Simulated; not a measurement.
A starting guess for Nd:

```
CELL_PARAMETERS angstrom
      3.66167     0.00000     0.00000
     -1.83083     3.17110     0.00000
      0.00000     0.00000    11.78143
ATOMIC_POSITIONS crystal
  Nd 0.00000 0.00000 0.00000
  Nd 0.00000 0.00000 0.50000
  Nd 0.33333 0.66667 0.25000
  Nd 0.66667 0.33333 0.75000
```
Starting moments (μB, in the order of the atoms Nd Nd Nd Nd): 3.0 3.0 3.0 3.0.

Task: What pressure does DFT-PBEsol with PAW potentials find here?

Result: -2.7 GPa.

Task: Cell and atoms are relaxed under the start's symmetry. What changes?

Result: The volume shrinks by 20.5 % and the energy changes by -67 meV/atom; space group P6_3/mmc. Structure at the end of this first relaxation, on a coarse k-mesh:
```
CELL_PARAMETERS angstrom
      3.39524     0.00000     0.00000
     -1.69762     2.94036     0.00000
      0.00000     0.00000    10.89534
ATOMIC_POSITIONS crystal
  Nd 0.00000 0.00000 0.00000
  Nd 0.00000 0.00000 0.50000
  Nd 0.33333 0.66667 0.25000
  Nd 0.66667 0.33333 0.75000
```

The PBEsol relaxation kept the symmetry of its start. The runs shown start from the moments given; the last run of the workflow is ferromagnetic, the only order run, not a proven ground state. Caveat: open 4f shells can settle in a state that is not the lowest. No Hubbard U is applied. Spin–orbit coupling is left out wherever it is not named.

Potentials: the later of the program's two PAW sets.
